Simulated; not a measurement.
**VO2 (rutile): scan of one atom of the cell**

Starting cell, VO2 (rutile):

```xyz
6
Lattice="4.5403 0.0000 0.0000 0.0000 4.5403 0.0000 0.0000 0.0000 2.8303" Properties=species:S:1:pos:R:3 pbc="T T T"
V      0.0000     0.0000     0.0000
V      2.2701     2.2701     1.4151
O      1.3635     1.3635     0.0000
O      3.6336     0.9067     1.4151
O      0.9067     3.6336     1.4151
O      3.1768     3.1768     0.0000
```

In this cell atom 6 (O, nearest neighbour V at 1.910 Å; its periodic images, 2.8 Å or more away, move with it) is moved by s towards the nearest neighbour, unit vector (-0.475, -0.475, -0.741); all other atoms and the cell stay fixed.

The numbers are results of r2SCAN (plane waves to 500 eV, PAW, scalar-relativistic), not measurements. k mesh 8×8×13 (Γ-centred), Fermi-Dirac smearing 0.05 eV. Energies are smeared free energies. Compression counts positive. Left out: 4 of 11 points, with atoms too close for the PAW data. With partly filled bands, energies and forces of such displacements shift with the k mesh and the smearing. F∥ is the force on the atom along that direction. Relaxed VO2 ends ferromagnetic. This is a high-temperature form of VO2. VO2 is run spin-polarised and with no Hubbard U. VO2 was relaxed with its symmetry unable to fall. Other magnetic orders were not checked, so this need not be the ground state. ΔE is measured from the undisplaced structure.

```json
[
 {"s (Å)": "-0.456", "ΔE (meV/cell)": "957", "F∥ (eV/Å)": "4.572", "moment (μB/cell)": "2.00", "P (GPa)": "7.4"},
 {"s (Å)": "-0.342", "ΔE (meV/cell)": "516", "F∥ (eV/Å)": "3.179", "moment (μB/cell)": "2.00", "P (GPa)": "3.7"},
 {"s (Å)": "-0.228", "ΔE (meV/cell)": "225", "F∥ (eV/Å)": "1.969", "moment (μB/cell)": "2.00", "P (GPa)": "1.1"},
 {"s (Å)": "-0.114", "ΔE (meV/cell)": "57", "F∥ (eV/Å)": "0.986", "moment (μB/cell)": "2.00", "P (GPa)": "-0.3"},
 {"s (Å)": "0.000", "ΔE (meV/cell)": "0", "F∥ (eV/Å)": "0.002", "moment (μB/cell)": "2.00", "P (GPa)": "0.0"},
 {"s (Å)": "0.114", "ΔE (meV/cell)": "69", "F∥ (eV/Å)": "-1.316", "moment (μB/cell)": "2.00", "P (GPa)": "2.2"},
 {"s (Å)": "0.228", "ΔE (meV/cell)": "338", "F∥ (eV/Å)": "-3.637", "moment (μB/cell)": "2.00", "P (GPa)": "7.0"}
]
```

Summary:

The energy at s = 0.228 Å is 338 meV/cell and the force along the line at s = -0.456 Å comes out as 4.57 eV/Å. The force constant k = d²E/ds² at s = 0 (finite differences) is 9.36 eV/Å². Symmetry of the curve: not even: the positive side lies higher at ±0.228 Å. Shape of the curve: a single well with its minimum at or next to zero displacement. Harmonic estimate at the end of the scan: ½ks² = 243 meV/cell against the computed 338 meV/cell, so the well is stiffer than harmonic there.

The 11 points together took around 70 core-minutes (rough).

(A displaced cell: forces are minus the slopes of the energy, force constants its curvatures, and phonons follow from these.)
